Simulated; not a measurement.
C in space group Imma (No. 74; C on 8g, C on 8h) at seven volumes, DFT-PBEsol with PAW potentials, shape and atoms relaxed at each. One row is withheld.

```csv
V (Å³/atom),P (GPa)
6.965,16.10
7.194,9.93
7.424,4.53
7.654,0.00
7.883,-3.75
8.113,-6.84
8.342,?
```

Task: Fit the shown pressures and predict the withheld one.

Result: Third-order Birch–Murnaghan: P = (3/2)B₀(x^(7/2) − x^(5/2))[1 + (3/4)(B′ − 4)(x − 1)] with x = (V₀/V)^(2/3). Least squares on the six rows gives V₀ = 7.657 Å³/atom, B₀ = 136.3 GPa, B′ = 4.71. At V = 8.342, x = 0.9445 and P = -9.55 GPa. The run itself gave -9.39 GPa.

The start of the workflow was typed in or built on a structure type; neither database checked (COD, Materials Project) lists it. It is not the phase usual at ambient conditions (space group No. 194, 227). The PBEsol relaxation kept the symmetry of its start; its stability against distortions is not shown here.

Potentials: the earlier of the program's two PAW sets. The files were generated under PBE; for other functionals the program regenerates the frozen cores, and for LDA and PBEsol the local potential too.
